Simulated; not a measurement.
A run. Input:

Input:
```yaml
crystal:
  lattice:
    - [0.0, 2.939340955, 2.939340955]
    - [2.939340955, 0.0, 2.939340955]
    - [2.939340955, 2.939340955, 0.0]
  atoms:
    - { symbol: In, position: [0.0, 0.0, 0.0] }
    - { symbol: P, position: [0.75, 0.75, 0.75] }
kpoints:
  mp_grid: { grid: [8, 8, 8] }
hamiltonian:
  xc: pbesol
  pseudopotentials: { paw: { folder: ./paw }, kind: paw }
scf:
  occupations: { method: fixed }
dielectric: { raman: true }
```

Output (shortened):

```
Pseudopotential: In, paw, valence charge 13
Pseudopotential: P, paw, valence charge 5
Functional definition: PBEsol
Crystal: 2 atoms, lattice volume = 50.790 Å³
Basis set: ecut = 420 eV, 965 PW (Γ), exchange–correlation on 60×60×60 points (8 copies of the dense FFT grid, shifted against one another)
Bands: 13, of which v1, the nominal top of the filled ones, is band 9 counted from 1 (8 counted from 0)
Symmetry: 24 space group operations
k-points: 95 of 512 (irreducible under 4 space group operations, time reversal used)
SCF iter   1: F=—  HF=-6266.142072 eV  |F-HF|=—  |Δ(HF+E_count)|=         —  Δρ=3.25e-2  dr2=7.44e-1  ethr=3.10e-3  ⟨swp⟩=5.0  Hψ=6666  notcnv=0  defer=171
preconditioner: auto → none
SCF iter   2: F=—  HF=-6265.941377 eV  |F-HF|=—  |Δ(HF+E_count)|=   2.01e-1  Δρ=1.53e-2  dr2=8.50e-2  ethr=3.10e-3  ⟨swp⟩=3.4  Hψ=2677  notcnv=0  defer=169
SCF iter   3: F=—  HF=-6265.927564 eV  |F-HF|=—  |Δ(HF+E_count)|=   1.38e-2  Δρ=5.84e-3  dr2=1.26e-2  ethr=4.72e-4  ⟨swp⟩=2.5  Hψ=1888  notcnv=0  defer=183
SCF iter   4: F=—  HF=-6265.926023 eV  |F-HF|=—  |Δ(HF+E_count)|=   1.54e-3  Δρ=8.11e-4  dr2=2.01e-4  ethr=7.02e-5  ⟨swp⟩=3.5  Hψ=2346  notcnv=0  defer=183
SCF iter   5: F=—  HF=-6265.925973 eV  |F-HF|=—  |Δ(HF+E_count)|=   5.09e-5  Δρ=1.99e-4  dr2=9.50e-6  ethr=1.12e-6  ⟨swp⟩=2.0  Hψ=2208  notcnv=0  defer=183
SCF iter   6: F=—  HF=-6265.925974 eV  |F-HF|=—  |Δ(HF+E_count)|=   1.49e-6  Δρ=1.92e-5  dr2=1.82e-7  ethr=5.28e-8  ⟨swp⟩=2.0  Hψ=1556  notcnv=0  defer=122
SCF iter   7: F=—  HF=-6265.925975 eV  |F-HF|=—  |Δ(HF+E_count)|=   1.35e-6  Δρ=2.54e-6  dr2=6.00e-9  ethr=1.01e-9  ⟨swp⟩=3.0  Hψ=2352  notcnv=0  defer=76
SCF iter   8: F=—  HF=-6265.925975 eV  |F-HF|=—  |Δ(HF+E_count)|=  8.43e-10  Δρ=3.81e-7  dr2=1.26e-10  ethr=3.33e-11  ⟨swp⟩=2.0  Hψ=1544  notcnv=0  defer=77
SCF iter   9: F=-6265.925975 eV  HF=-6265.925975 eV  |F-HF|=9.09e-13  |Δ(HF+E_count)|=  5.46e-12  Δρ=4.54e-8  dr2=9.99e-13  ethr=1.00e-12  ⟨swp⟩=5.3  Hψ=5516  notcnv=0
SCF 1 converged in 9 iterations: F = -6265.925975 eV  dr2 = 9.99e-13
DFPT response loops at Γ: preconditioner auto → none (the input reference at scf.mixing.eps_inf says where Resta's filter doesn't serve); β = 0.50 …
── the response to a field inside a basis, on 10×10×10 k-points: an SCF that follows is theirs, and a resumed run solves both again ──
Crystal: 2 atoms, lattice volume = 50.790 Å³
Bands: 10, of which v1, the nominal top of the filled ones, is band 9 counted from 1 (8 counted from 0)
k-points: 110
SCF iter   1: F=—  HF=-6265.926379 eV  |F-HF|=—  |Δ(HF+E_count)|=         —  Δρ=1.30e-4  dr2=8.24e-6  ethr=1.00e-1
preconditioner: auto → none
SCF iter   2: F=—  HF=-6265.926377 eV  |F-HF|=—  |Δ(HF+E_count)|=   1.18e-6  Δρ=5.72e-5  dr2=6.09e-7  ethr=4.58e-8
SCF iter   3: F=—  HF=-6265.926378 eV  |F-HF|=—  |Δ(HF+E_count)|=   2.14e-7  Δρ=2.55e-5  dr2=1.39e-7  ethr=3.38e-9
SCF iter   4: F=—  HF=-6265.926378 eV  |F-HF|=—  |Δ(HF+E_count)|=   9.33e-8  Δρ=4.19e-6  dr2=6.34e-9  ethr=7.72e-10
SCF iter   5: F=—  HF=-6265.926378 eV  |F-HF|=—  |Δ(HF+E_count)|=  5.65e-10  Δρ=5.87e-7  dr2=1.23e-10  ethr=3.52e-11
SCF iter   6: F=-6265.926378 eV  HF=-6265.926378 eV  |F-HF|=2.73e-12  |Δ(HF+E_count)|=  9.46e-11  Δρ=3.34e-8  dr2=4.66e-13  ethr=1.00e-12
SCF 1 converged in 6 iterations: F = -6265.926378 eV  dr2 = 4.66e-13
DFPT response loops at Γ: mixed as the last ones told, above
DFPT response loops at Γ: mixed as the last ones told, above
SCF converged after 9 iterations
Free energy (F): -6265.925975 eV
Harris-Foulkes:  -6265.925975 eV  (|F-HF|=9.09e-13)
Internal energy: -6265.925975 eV  (E = F + TS)
E sigma→0 (E₀):  -6265.925975 eV
Fermi energy:    6.813017 eV
--- Per-component energies (eV) ---
  E_band       = -54.952304
  E_kinetic    = 287.416869
  E_local      = -1337.456493  (includes V_loc(G=0)·N_el)
  E_nonlocal   = 361.084299
  E_hartree    = 535.072367
  E_xc         = -213.359921
  E_vxc        = -150.124686  (∫ρ·V_xc dr)
  E_paw        = -4681.928595  (= ΣΔE_a)
  E_vpaw       = -286.017148  (= ΣTr[D̂ρ^β])
  E_aug_tail   = 0.000135  (compensation charges beyond the density's cutoff)
  E_ewald      = -1217.036638
  E_core_change = 0.282000  (= ΣΔE_core)
  E_smearing   =  0.000000  (= −TS)
  E_closure    =  0.000000  (closes the sum)
  Σ components = -6265.925975   (vs F -6265.925975, Δ=0.00e0)
  [band-id]    e_kinetic+e_local+e_nonlocal+2·e_hartree+e_vxc+e_vpaw+e_augmentation_tail = -54.952288   (vs E_band -54.952304, Δ=1.65e-5)
--- Band table (eV; the first three rows and the last of 95) ---
  k-point 0: bands = ["-7.3269", "-7.3269", "-7.3269", "-7.1762", "-7.1762", "-4.6702", "6.8130", "6.8130", "6.8130", "7.3779", "10.8238", "10.8238", "10.8238"]
  k-point 1: bands = ["-7.3455", "-7.3195", "-7.3195", "-7.1762", "-7.1762", "-4.4928", "5.2373", "6.6262", "6.6262", "8.3564", "10.9595", "11.1011", "11.1011"]
  k-point 2: bands = ["-7.3881", "-7.3039", "-7.3039", "-7.1737", "-7.1737", "-3.9968", "3.3449", "6.2549", "6.2549", "8.4911", "11.5232", "11.5232", "12.0103"]
  k-point 94: bands = ["-7.4759", "-7.2680", "-7.2322", "-7.1969", "-7.1616", "-2.2197", "1.1904", "3.8504", "3.8893", "11.0053", "11.1143", "12.2600", "12.8859"]
--- Dielectric response (ions clamped): 3 representative field directions + reference, inside a basis on a mesh of 1000 k-points (Σ response iterations 21) ---
  ε∞ (high-frequency dielectric tensor):
       11.579338     0.000000     0.000000
        0.000000    11.579338     0.000000
        0.000000     0.000000    11.579338
  Born effective charges Z* (e; rows j = field, columns β = displacement):
    site 0:
         2.51956    0.00000    0.00000
         0.00000    2.51956    0.00000
         0.00000    0.00000    2.51956
    site 1:
        -2.51956    0.00000    0.00000
         0.00000   -2.51956    0.00000
         0.00000    0.00000   -2.51956
  Z* charge neutrality: 7.457e-4 e pre-enforcement
  solved inside a basis spanned on kpoints, on 10×10×10 k-points transformed towards the longest dipole …
  Raman tensors (in the event stream and the table raman_tensors.tsv) …
```

Cost: very roughly 90 core-seconds on shared cores.

Space group F-43m (zinc blende). Symmetry was held in the PBEsol relaxation. Spin–orbit coupling is left out wherever it is not named.

Potentials: the earlier of the program's two PAW sets. The files were generated under PBE; for other functionals the program regenerates the frozen cores, and for LDA and PBEsol the local potential too.

The program is a plane-wave DFT code.
